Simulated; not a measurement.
An input:

Input:
```yaml
crystal:
  lattice:
    - [2.2899999244, 0.0, 0.0]
    - [-1.1449999622, 1.9831981092, 0.0]
    - [0.0, 0.0, 3.58843]
  atoms:
    - { symbol: Be, position: [0.3333333333, 0.6666666667, 0.75] }
    - { symbol: Be, position: [0.6666666667, 0.3333333333, 0.25] }
kpoints:
  mp_grid: { grid: [16, 16, 9] }
basis: { xc_grid: 2 }
hamiltonian:
  xc: lda
  pseudopotentials: { kind: paw }
scf:
  occupations: { method: gaussian, width: 0.1 }
relax:
  f_tol: 0.02
  max_steps: 150
  cell: {}
output: { eigenvalues: true }
```

Problem. How many symmetry operations and irreducible k-points will the run report?

Solution. 24 operations, 150 of 2304 k-points.

Problem. With a cutoff of 420 eV, how many plane waves at Γ?

Solution. 311.

It took roughly 10 core-seconds on shared server cores.

Space group P6_3/mmc (hcp (Mg type)). The LDA relaxation kept the symmetry of its start.

Potentials: the later of the program's two PAW sets.

The program is a plane-wave DFT code.
